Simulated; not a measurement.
CsH:
```
CELL_PARAMETERS angstrom
      0.00000     3.21696     3.21696
      3.21696     0.00000     3.21696
      3.21696     3.21696     0.00000
ATOMIC_POSITIONS crystal
  Cs 0.00000 0.00000 0.00000
  H  0.50000 0.50000 0.50000
```

Relaxed with PBE. Special points in fractions of this cell's reciprocal vectors: Γ (0.000, 0.000, 0.000); X (0.500, 0.000, 0.500); U (0.625, 0.250, 0.625); K (0.375, 0.375, 0.750); L (0.500, 0.500, 0.500); W (0.500, 0.250, 0.750).

Q: List the band energies nearest the valence-band maximum at these points for the unnamed program at the PBE level (PAW).

A: In eV from the valence-band maximum; about four levels below and three above (degenerate sets whole), none deeper than 8.9 eV; points with the same levels are listed once.

| k | below | above |
|---|---|---|
| Γ | -7.90 -7.90 -7.90 -1.63 | 5.24 5.24 5.24 |
| X | -8.55 -8.15 -8.15 -1.06 | 3.26 5.60 7.87 |
| U | -8.44 -8.33 -8.09 -0.70 | 3.52 4.86 6.23 |
| L | -8.66 -7.99 -7.99 0.00 | 2.36 4.80 4.80 |
| W | -8.36 -8.36 -8.19 -0.67 | 4.23 4.23 5.20 |

Space group Fm-3m (rock salt). The workflow started from an entry of the Crystallography Open Database (COD). Its standing as an ambient phase is unchecked. The cell was relaxed with PBE under the symmetry of its start; its stability against distortions is not shown here. Spin–orbit coupling is left out wherever it is not named.

Potentials: the later of the program's two PAW sets.
